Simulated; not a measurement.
## Ca₃PbO as a host for Zn

Level of theory: DFT PBE+D3(BJ), scalar-relativistic, plane waves, PAW.

Settings: cutoff 420 eV, Γ-centred mesh 6×6×6 on the computed 5-atom cell, Gaussian smearing of 0.10 eV; no spin polarisation for the host; each changed cell takes a mesh and smearing chosen by its own gap and starts from the host's moments or customary ones, or runs without spin. Cells and atoms are relaxed to the nearest stationary point that keeps the symmetry of their start (forces under 0.02 to 0.04 eV/Å, stress under 0.1 to 0.2 GPa); energies are at zero smearing, without zero-point or thermal terms.

Relaxed host (gap on the mesh 0 eV):

```yaml
crystal:
  lattice:
    - [4.80381, 0.00000, 0.00000]
    - [0.00000, 4.80381, 0.00000]
    - [0.00000, 0.00000, 4.80381]
  atoms:
    - { symbol: Ca, position: [0.00000, 0.50000, 0.50000] }
    - { symbol: Ca, position: [0.50000, 0.00000, 0.50000] }
    - { symbol: Ca, position: [0.50000, 0.50000, 0.00000] }
    - { symbol: Pb, position: [0.00000, 0.00000, 0.00000] }
    - { symbol: O, position: [0.50000, 0.50000, 0.50000] }
```

Cases: (1) 3 Zn in a 1×1×1 repeat of the cell, at (0.000 0.000 0.500), (0.500 0.000 0.000), (0.000 0.500 0.000) in fractions of that repeat, 2.40 Å from the nearest atom of the relaxed host; (2) 1 Zn in a 2×1×1 repeat of the cell, at (0.000 0.000 0.500) in fractions of that repeat, 2.40 Å from the nearest atom of the relaxed host.

The table gives the energy per Zn taken from Zn metal (negative: uptake is favourable), the mean voltage, the swelling and the final surroundings.

```tsv
case	formula	energy per Zn (eV)	mean voltage (V)	ΔV (%)	principal strains (%)	nearest host atoms of the first Zn	gap (eV)
1	Ca3Zn3PbO	1.95	-0.98	+71.4	+19.7 +19.7 +19.7	6 (CaPb) from 2.87 Å	0
2	Ca6ZnPb2O2	3.41	-1.71	+15.4	+6.3 +6.0 +2.4	6 (CaPb) from 2.55 Å	0
```

Each ion keeps what symmetry its start has, so a lower place off a symmetric site can be missed, above all for H.

Voltages count 2 electrons per Zn and hold for the ions inside the host, not for its break-up into other phases.

Relaxed structure of case 1, the lowest per ion:

```yaml
crystal:
  lattice:
    - [5.74850, 0.00000, 0.00000]
    - [0.00000, 5.74850, 0.00000]
    - [0.00000, 0.00000, 5.74850]
  atoms:
    - { symbol: Ca, position: [0.00000, 0.50000, 0.50000] }
    - { symbol: Ca, position: [0.50000, 0.00000, 0.50000] }
    - { symbol: Ca, position: [0.50000, 0.50000, 0.00000] }
    - { symbol: Pb, position: [0.00000, 0.00000, 0.00000] }
    - { symbol: O, position: [0.50000, 0.50000, 0.50000] }
    - { symbol: Zn, position: [0.00000, 0.00000, 0.50000] }
    - { symbol: Zn, position: [0.50000, 0.00000, 0.00000] }
    - { symbol: Zn, position: [0.00000, 0.50000, 0.00000] }
```

Spin-orbit coupling is left out. In Ca3Zn3PbO a bond of the host changes by more than 0.6 Å or the volume by a third: the framework has rearranged or swollen or shrunk strongly, and the figure may no longer describe a topotactic step.

Cost: 3 runs of about 7.8 core-minutes in all, on Intel Xeon Platinum 8375C (Ice Lake) (shared hosts).